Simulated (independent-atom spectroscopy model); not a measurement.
## HfS₃: calculated X-ray and electron spectroscopy data

Density 5.432 g/cm³ (from a DFT-relaxed cell); formula mass 275 g/mol; mass fractions Hf 65.0 %, S 35.0 %.

**Photon attenuation.** Calculated by the mixture rule from the Elam, Ravel and Sieber tables (narrow beam).

```tsv
hν (keV)	μ/ρ (cm²/g)	half-value layer (mm)	photo (%)	coherent (%)	incoherent (%)
2.68	2102	0.000607	99.7	0.3	0.0
3.98	807.5	0.00158	99.3	0.7	0.0
10	167.1	0.00764	98.1	1.8	0.0
20	41.90	0.0305	96.5	3.3	0.2
30	14.38	0.0888	93.6	5.6	0.8
39.5	6.956	0.183	90.6	7.7	1.6
140.5	1.186	1.08	85.1	5.5	9.3
150	1.013	1.26	83.5	5.7	10.8
200	0.5224	2.44	73.8	6.6	19.6
300	0.2367	5.39	54.9	6.9	38.2
```

**Photoelectron survey.** Peak areas are calculated for a homogeneous solid (computed cross sections, dipole angular factors, TPP-2M paths, tabulated binding energies of the elements, no chemical shifts). The TPP-2M gap parameter is set to 0, which shortens the paths if the solid is an insulator. Listed are full shells bound by more than 14 eV, with kinetic energy above 150 eV and area above 1 % of the strongest (a doublet is listed only if both partners pass the cuts on binding and kinetic energy, and then whole if its stronger partner passes 1 %); Auger lines and the 2s levels of N, O and F are left out, and shallow levels are bands in real solids.

Conditions: photon energy 1253.6 eV, 90° between source and analyser.

```csv
binding energy (eV),assignment,relative intensity
14.2,Hf 4f7/2,65.1
15.9,Hf 4f5/2,51.2
29.9,Hf 5p3/2,9.1
38.0,Hf 5p1/2,4.1
64.2,Hf 5s,4.6
162.5,S 2p3/2,47.6
163.6,S 2p1/2,24.3
211.5,Hf 4d5/2,100.0
220.0,Hf 4d3/2,67.0
230.9,S 2s,58.1
380.7,Hf 4p3/2,47.8
438.2,Hf 4p1/2,18.2
538.0,Hf 4s,16.0
```

**Electron mean free paths.** Calculated: TPP-2M for λ, Dirac partial waves of free atoms for elastic scattering, and the effective attenuation length L = λ(1 − 0.738 ω), ω being the single-scattering albedo. The TPP-2M gap parameter is set to 0, which shortens the paths if the solid is an insulator. Both formulas are extrapolated above 2 keV.

TPP-2M valence count per formula unit: 22; free-electron plasmon energy 19.0 eV.

```csv
energy (eV),inelastic λ (nm),elastic (nm),transport (nm),albedo,attenuation length (nm)
100,0.506,0.309,0.932,0.352,0.375
500,1.22,0.778,3.66,0.250,0.994
700,1.55,0.943,5.00,0.237,1.28
1140,2.24,1.26,8.44,0.209,1.89
1200,2.33,1.30,8.96,0.206,1.97
2130,3.66,1.85,18.0,0.169,3.20
8000,10.9,4.53,116,0.086,10.2
10000,13.2,5.29,161,0.076,12.4
```

**X-ray optical constants.** Calculated from Henke scattering factors for independent atoms, n = 1 − δ + iβ; rough below about 100 eV and near edges. The attenuation length counts photoabsorption alone, and no critical angle is given where β exceeds 0.3 δ.

| hν (eV) | δ | β | attenuation length (μm) | critical angle (°) |
| --- | --- | --- | --- | --- |
| 70.7 | 4.468e-02 | 2.083e-02 | 0.0670 | – |
| 91.84 | 2.404e-02 | 1.245e-02 | 0.0863 | – |
| 95.9 | 2.177e-02 | 1.169e-02 | 0.0880 | – |
| 399 | 3.578e-03 | 2.265e-03 | 0.109 | – |
| 890 | 9.209e-04 | 2.479e-04 | 0.447 | 2.46 |
| 1253.6 | 4.555e-04 | 8.356e-05 | 0.942 | 1.73 |
| 1486.7 | 3.003e-04 | 4.835e-05 | 1.37 | 1.40 |
| 4510.8 | 4.723e-05 | 7.010e-06 | 3.12 | 0.557 |
| 8047.8 | 1.456e-05 | 8.784e-07 | 14.0 | 0.309 |
| 22162.9 | 2.007e-06 | 7.570e-08 | 58.8 | 0.115 |

The total electron density is 1.43 per Å³.
